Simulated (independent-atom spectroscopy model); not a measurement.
## Simulated characterisation of Ce₅Sn₃

Density 7.171 g/cm³ (from a cell in the Crystallography Open Database); formula mass 1060 g/mol; mass fractions Ce 66.3 %, Sn 33.7 %.

**Electron mean free paths.** Calculated: TPP-2M for λ, Dirac partial waves of free atoms for elastic scattering, and the effective attenuation length L = λ(1 − 0.738 ω), ω being the single-scattering albedo. The TPP-2M gap parameter is set to 0, which shortens the paths if the solid is an insulator. Both formulas are extrapolated above 2 keV.

TPP-2M valence count per formula unit: 57; free-electron plasmon energy 17.9 eV.

| energy (eV) | inelastic λ (nm) | elastic (nm) | transport (nm) | albedo | attenuation length (nm) |
| --- | --- | --- | --- | --- | --- |
| 200 | 0.688 | 0.411 | 1.55 | 0.307 | 0.532 |
| 700 | 1.54 | 0.728 | 3.43 | 0.310 | 1.19 |
| 1200 | 2.31 | 0.959 | 6.11 | 0.274 | 1.84 |
| 1400 | 2.60 | 1.04 | 7.30 | 0.262 | 2.09 |
| 5000 | 7.23 | 2.12 | 39.1 | 0.156 | 6.40 |
| 8000 | 10.7 | 2.83 | 78.0 | 0.121 | 9.75 |
| 8850 | 11.7 | 3.01 | 90.5 | 0.114 | 10.7 |
| 10000 | 12.9 | 3.25 | 108 | 0.107 | 11.9 |

**X-ray optical constants.** With n = 1 − δ + iβ, δ and β are computed by summing Henke factors over the formula unit; they are rough near edges. The attenuation length counts photoabsorption alone, and no critical angle is given where β exceeds 0.3 δ.

| hν (eV) | δ | β | attenuation length (μm) | critical angle (°) |
| --- | --- | --- | --- | --- |
| 69.8 | 2.374e-02 | 4.819e-02 | 0.0293 | – |
| 91.84 | 1.480e-02 | 2.840e-02 | 0.0378 | – |
| 190 | 1.621e-02 | 2.324e-03 | 0.223 | 10.3 |
| 524.9 | 1.266e-03 | 1.077e-03 | 0.175 | – |
| 929.7 | 5.527e-04 | 9.693e-04 | 0.109 | – |
| 1580 | 4.259e-04 | 1.821e-04 | 0.343 | – |
| 2293.2 | 2.147e-04 | 5.279e-05 | 0.815 | 1.19 |
| 2984.3 | 1.265e-04 | 2.129e-05 | 1.55 | 0.911 |
| 5140 | 4.175e-05 | 5.965e-06 | 3.22 | 0.524 |
| 22162.9 | 2.491e-06 | 6.741e-08 | 66.0 | 0.128 |

The total electron density is 1.80 per Å³.
